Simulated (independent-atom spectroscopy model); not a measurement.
Simulated: angle-resolved photoelectron peak ratio of a uniform film on a substrate, with effective attenuation lengths from TPP-2M inelastic mean free paths (nominal band gaps) corrected for elastic scattering by the single-scattering albedo, Dirac-Hartree-Slater cross sections, magic-angle geometry in the dipole approximation. Angles are from the surface normal. Film TiN (5.01 g/cm³) on SiC (3.21 g/cm³), photon energy 1486.7 eV, peaks Ti 2p3/2 (film) and C 1s (substrate).

Attenuation lengths: 1.67 nm for the film peak in the film, 1.91 nm for the substrate peak in the film and 2.32 nm in the substrate.

Question: The model is R = R∞·[1 − exp(−d/(L_f cos θ))]/exp(−d/(L_s cos θ)), with L_f and L_s the lengths of the film and substrate peaks in the film, and R∞ = 3.747 the ratio of the two bulk signals. How thick is the film?

```
emission angle (°)  film/substrate ratio
                 0                  1.55
                10                  1.57
                20                  1.66
                30                  1.83
                40                  2.11
                45                  2.32
                50                  2.61
                55                  3.01
```

Answer: d = 0.60 nm. At normal emission 1 − exp(−d/L_f) = 0.301 and exp(−d/L_s) = 0.730, which gives R ≈ 1.55.
